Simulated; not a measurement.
Ga in space group P2_1/m (No. 11; Ga on 2e) at seven volumes, plane-wave PAW LDA, shape and atoms relaxed at each. One row is withheld.

```
V (Å³/atom)  P (GPa)
-----------  -------
15.740          8.00
16.259          4.80
16.778             ?
17.297          0.00
17.815         -1.77
18.334         -3.28
18.853         -4.52
```

**Question.** Fit the shown pressures and predict the withheld one.

**Answer.** P = (3/2)B₀(x^(7/2) − x^(5/2))[1 + (3/4)(B′ − 4)(x − 1)] with x = (V₀/V)^(2/3). Least squares on the six rows gives V₀ = 17.299 Å³/atom, B₀ = 65.9 GPa, B′ = 5.30. At V = 16.778, x = 1.0206 and P = 2.19 GPa. The run itself gave 2.15 GPa.

The first step of the workflow began from a Materials Project structure, measured or hypothetical; the Crystallography Open Database files this formula in space group No. 63, but the cells were not matched. It is not the phase usual at ambient conditions (space group No. 64). The cell lies within 0.08 Å of space group Cmcm, so the lower symmetry may be a remainder of the relaxation. The LDA relaxation kept the symmetry of its start; of distortions, only those at the zone centre were tested.

Potentials: the earlier of the program's two PAW sets. The files were generated under PBE; for other functionals the program regenerates the frozen cores, and for LDA and PBEsol the local potential too.
